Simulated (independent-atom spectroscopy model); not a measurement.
Angle-resolved photoemission from 0.35 nm SiC on MgO

Simulated: angle-resolved photoelectron peak ratio of a uniform film on a substrate, with effective attenuation lengths from TPP-2M inelastic mean free paths (nominal band gaps) corrected for elastic scattering by the single-scattering albedo, Dirac-Hartree-Slater cross sections, magic-angle geometry in the dipole approximation. Angles are from the surface normal. Film SiC (3.13 g/cm³) on MgO (3.58 g/cm³), photon energy 5414.7 eV, peaks Si 1s (film) and Mg 1s (substrate).

Attenuation lengths: 5.98 nm for the film peak in the film, 6.74 nm for the substrate peak in the film and 7.19 nm in the substrate.

The ratio is R = R∞·[1 − exp(−d/(L_f cos θ))]/exp(−d/(L_s cos θ)), with L_f and L_s the first two lengths and R∞ = 1.304 the ratio of the bulk signals, which holds the third.

```tsv
emission angle (°)	film/substrate ratio
0	0.0781
10	0.0794
20	0.0833
30	0.0905
40	0.103
45	0.112
50	0.123
55	0.139
```
